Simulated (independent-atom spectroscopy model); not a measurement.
CuH₂CO₃: photoelectron survey

Material: CuH₂CO₃, density 3.039 g/cm³ (from a cell in the Crystallography Open Database). Simulated without chemical shifts from Dirac-Slater cross sections, dipole angular factors and TPP-2M paths; analyser transmission is flat. The TPP-2M gap parameter is set to 0, which shortens the paths if the solid is an insulator. Listed are full shells bound by more than 14 eV, with kinetic energy above 150 eV and area above 1 % of the strongest (a doublet is listed only if both partners pass the cuts on binding and kinetic energy, and then whole if its stronger partner passes 1 %); Auger lines and the 2s levels of N, O and F are left out, and shallow levels are bands in real solids.

Input settings:

```yaml
task: "xps"
elements: ["Cu", "H", "C", "O"]
counts: [1, 2, 1, 3]
density: 3.039   # g/cm^3
photon_energy: 1486.7   # eV
source_analyser_angle: 90   # deg
valence_electrons: 35
tpp_gap_parameter: 0.0   # eV
```

Conditions: photon energy 1486.7 eV, 90° between source and analyser.

| binding energy (eV) | assignment | relative intensity |
| --- | --- | --- |
| 75.1 | Cu 3p3/2 | 20.2 |
| 77.3 | Cu 3p1/2 | 10.4 |
| 122.5 | Cu 3s | 12.5 |
| 284.2 | C 1s | 11.7 |
| 532.0 | O 1s | 86.5 |
| 932.7 | Cu 2p3/2 | 100.0 |
| 952.3 | Cu 2p1/2 | 50.2 |
| 1096.7 | Cu 2s | 29.2 |

Question: How do the shares of the listed intensity compare with the atomic fractions?

Answer: Cu: 69.4 % of the intensity, 14.3 % of the atoms; O: 27.0 % of the intensity, 42.9 % of the atoms; C: 3.7 % of the intensity, 14.3 % of the atoms. Subshell cross sections and mean free paths differ from peak to peak. No peak is listed for H (not excited, outside the range or under the cut).
